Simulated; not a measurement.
Levels of theory on RaH₂ (fluorite start)

The compound was started in one structure type and brought to zero pressure at each level (plane-wave PAW code unnamed, Gaussian smearing of 0.05 eV, scalar-relativistic unless SOC, spin–orbit coupling, is named).

The start came from a table of structure types; no claim is made that the compound takes it.

The cell at LDA (neighbours within 15 % of each site's shortest distance, so a longer bond may be listed from one end only): It takes space group Fm-3m (No. 225, cubic). Conventional cell: a = 6.393 Å, b = 6.393 Å, c = 6.393 Å, α = 90.00°, β = 90.00°, γ = 90.00°. Around Ra (site symmetry m-3m) lie 8 H at 2.77 Å. H (site symmetry -43m) is surrounded by 4 Ra at 2.77 Å.

| level | cutoff (eV) | k-mesh | final group | a (Å) | V (Å³/atom) | gap (eV) | B0 (GPa) | E_f (eV/atom) |
| --- | --- | --- | --- | --- | --- | --- | --- | --- |
| LDA | 600 | 8×8×8 | Fm-3m | 6.393 | 21.78 | 1.13 | 29 | -0.47 |
| PBE | 600 | 10×10×10 | Fm-3m | 6.551 | 23.43 | 1.63 | 25 | -0.38 |

What does PBEsol (600 eV, 8×8×8 mesh) give?

final group Fm-3m, a (Å) 6.455, V (Å³/atom) 22.42, gap (eV) 1.34, B0 (GPa) 27, E_f (eV/atom) -0.40.

Volumes against PBE: LDA −7.1 %, PBEsol −4.3 %. LDA < PBEsol < PBE is the usual order of volumes: a stronger gradient correction lowers the energy of inhomogeneous, expanded densities and so lengthens the bonds (here 2.5 % in length from LDA to PBE, a third of the change in volume). Of these two, the larger cell is the softer: stretching the LDA crystal to the PBE volume along its own (Murnaghan) curve would take its modulus to B0 (V0/V)^B0′ = 29 × (21.78/23.43)^3.6 = 22 GPa, against 25 GPa found, so volume alone would soften it more than is found. The formation energy spans 0.09 eV/atom over the functionals (LDA lowest, PBE highest); the spread holds the functional's effect on the elements as well as on the compound.

Spin–orbit coupling is left out, which matters for the heaviest elements here. The PAW datasets were made for PBE. The gaps are differences of one-electron levels. E_f is the formation energy from the elements run alike, at 0 K, without zero-point energy or any correction for the binding of gas molecules; it is good to about 0.01 eV/atom as a calculation.

All runs used the PAW datasets of the set soft_2.

Wall-clock times with 3 atoms in the input, where recorded: PBEsol single point (5 runs), 1.8 to 4.5 s each on 4 threads of Arm Neoverse V2; LDA single point (5 runs), 2 to 5.2 s each on 4 threads (processor not recorded); PBE single point (8 runs), 4.4 to 27 s each on 2 threads (processor not recorded). This isn't a like-for-like benchmark. Some hosts were shared, and the program was a development build.
